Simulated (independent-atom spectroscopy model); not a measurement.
## Ho₈Ga₃Co: ion backscattering

Material: Ho₈Ga₃Co, density 8.941 g/cm³ (from a DFT-relaxed cell). Simulated ion backscattering from a thin film (Rutherford cross sections with L'Ecuyer screening, mean atomic weights, no energy loss or resonances); ideal resolution, and atoms about as light as the ion give no peak.

Conditions: 2.3 MeV ⁴He ions, scattering angle 170°.

```csv
energy (keV),assignment,relative intensity,kinematic factor,cross section (b/sr)
1756,Co,2.0,0.7634,0.716
1831,Ga,8.0,0.7960,0.946
2089,Ho,100.0,0.9081,4.41
```
